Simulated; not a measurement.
HfTe:
```xyz
2
Lattice="3.4938 0.0000 0.0000 0.0000 3.4938 0.0000 0.0000 0.0000 3.4938" Properties=species:S:1:pos:R:3 pbc="T T T"
Hf     0.0000     0.0000     0.0000
Te     1.7469     1.7469     1.7469
```

Relaxed with PBEsol. Special points in fractions of this cell's reciprocal vectors: Γ (0.000, 0.000, 0.000); X (0.000, 0.500, 0.000); M (0.500, 0.500, 0.000); R (0.500, 0.500, 0.500).

List the band energies nearest the Fermi level at these points for DFT-PBEsol with spin–orbit coupling with PAW potentials.

In eV from the Fermi level; about four levels below and three above (degenerate sets whole), none deeper than 8.9 eV; points with the same levels are listed once.

```json
[
 {"k": "Γ", "below": "-0.99 -0.99 -0.99 -0.99", "above": "1.95 1.95 2.39 2.39 2.39 2.39"},
 {"k": "X", "below": "-2.28 -2.28 -1.13 -1.13", "above": "2.76 2.76 3.81 3.81"},
 {"k": "M", "below": "-5.49 -5.49 -2.75 -2.75", "above": "0.32 0.32 0.58 0.58"},
 {"k": "R", "below": "-6.04 -6.04 -6.04 -6.04", "above": "1.02 1.02 2.22 2.22 2.22 2.22"}
]
```

Space group Pm-3m (CsCl type). A made-up cell: these elements were put on the sites of a structure type; neither database checked (COD, Materials Project) lists it. Its standing as an ambient phase is unchecked. The PBEsol relaxation kept the symmetry of its start; of distortions, only those at the zone centre were tested. The run is not spin-polarised.

Potentials: the earlier of the program's two PAW sets. The files were generated under PBE; for other functionals the program regenerates the frozen cores, and for LDA and PBEsol the local potential too.
